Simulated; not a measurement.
# Data sheet: Mg (DFT)

Mg:
```cif
data_Mg8
_chemical_formula_sum 'Mg8'
_space_group_name_H-M_alt 'Fd-3m :1'
_space_group_IT_number 227
_space_group_name_Hall 'F 4d 2 3 -1d'
_cell_length_a 6.76788
_cell_length_b 6.76788
_cell_length_c 6.76788
_cell_angle_alpha 90.000
_cell_angle_beta 90.000
_cell_angle_gamma 90.000
loop_
_atom_site_label
_atom_site_type_symbol
_atom_site_symmetry_multiplicity
_atom_site_Wyckoff_symbol
_atom_site_fract_x
_atom_site_fract_y
_atom_site_fract_z
_atom_site_occupancy
Mg1 Mg 8 b 0.50000 0.50000 0.50000 1
```
(The calculation used a cell of 2 atoms; values per cell refer to that cell.)

Space group Fd-3m (No. 227), diamond; conventional cell a = b = c = 6.768 Å, α = β = γ = 90.00°.

Method: PBEsol (plane waves, PAW). The cell and atoms are relaxed at this level. Other levels are named where they apply.

**Cell and energy**

```yaml
volume_per_atom: 38.75 Å³
density: 1.04 g/cm³
```

**Electronic structure**

```yaml
electronic_character: metallic (no gap)
Density of states at the Fermi level: 0.67 states/eV per atom (mean over ±0.08 eV)
```

**Mechanics**

```yaml
Bulk modulus (Birch–Murnaghan fit): 12.1 GPa
Pressure derivative B′: 4.5
Elastic constants (relaxed ions, GPa): C11 = 4.3, C12 = 16.1, C44 = -14.0
mechanical_stability: unstable (C has a negative eigenvalue)
```

**Phonons**

```yaml
highest_zone_centre_frequency: 203 cm⁻¹
zone_centre_stability: no imaginary mode at Γ
```

The start of the workflow was typed in or built on a structure type; neither database checked (COD, Materials Project) lists it. It is not the phase usual at ambient conditions (space group No. 194). The cell was relaxed with PBEsol under the symmetry of its start. As this level gives no gap, shear constants depend on the k-mesh and smearing (Fermi–Dirac, 0.1 eV here). As this level gives no gap, phonon frequencies hold no LO–TO term and depend on the k-mesh and smearing (Fermi–Dirac, 0.1 eV here).

Potentials: the earlier of the program's two PAW sets. The files were generated under PBE; for other functionals the program regenerates the frozen cores, and for LDA and PBEsol the local potential too.
